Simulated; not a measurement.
The relaxed structure here is a generated cell of GaP: the first start was made by placing the elements on the sites of a structure type, and the end was not matched to a known phase here, so it may be hypothetical. Known forms of GaP include space group No. 216.

A relaxed structure of GaP. Calculation: PBE (plane waves to 420 eV, PAW, scalar-relativistic).

```cif
data_Ga2P2
_chemical_formula_sum 'Ga2 P2'
_space_group_name_H-M_alt 'P 1'
_space_group_IT_number 1
_cell_length_a 3.88200
_cell_length_b 3.88200
_cell_length_c 6.37493
_cell_angle_alpha 94.623
_cell_angle_beta 94.623
_cell_angle_gamma 57.191
loop_
_space_group_symop_operation_xyz
  'x, y, z'
loop_
_atom_site_label
_atom_site_type_symbol
_atom_site_fract_x
_atom_site_fract_y
_atom_site_fract_z
_atom_site_occupancy
Ga1 Ga 0.11634 0.11634 0.29134 1
Ga2 Ga 0.85962 0.85962 0.80474 1
P1 P 0.55048 0.55048 0.95169 1
P2 P 0.80688 0.80688 0.42826 1
```

**Question.** Determine the symmetry and give the standard cell with its independent sites.

**Answer.** Space group Cm (No. 8); a = 6.817 Å, b = 3.716 Å, c = 6.375 Å, α = 90.00°, β = 95.27°, γ = 90.00°

```tsv
atom	site	symmetry	x	y	z
Ga	2a	m	0.3837	0.5000	0.7087
Ga	2a	m	0.1404	0.0000	0.1953
P	2a	m	0.4495	0.0000	0.0483
P	2a	m	0.1931	0.0000	0.5717
```

**Question.** Give the shortest distances between elements (the closest pairs, up to four, under 3.6 Å).

**Answer.** Ga–P 2.36 Å; P–P 3.36 Å; Ga–Ga 3.42 Å.

```yaml
volume_per_atom: 20.10 Å³
density: 4.16 g/cm³
band_gap: no gap (metallic)
Density of states at the Fermi level: about 0.12 states/eV/atom (0.05 eV Fermi–Dirac broadening, 14×14×8 k-mesh)
```

No spin polarisation in the result.

The run could not lose the symmetry of its start: the end is stationary, and may be a saddle point rather than a minimum.

It was reached from a disturbed copy of a Amm2 (No. 38) cell, against which it lies -0.30 eV/atom.
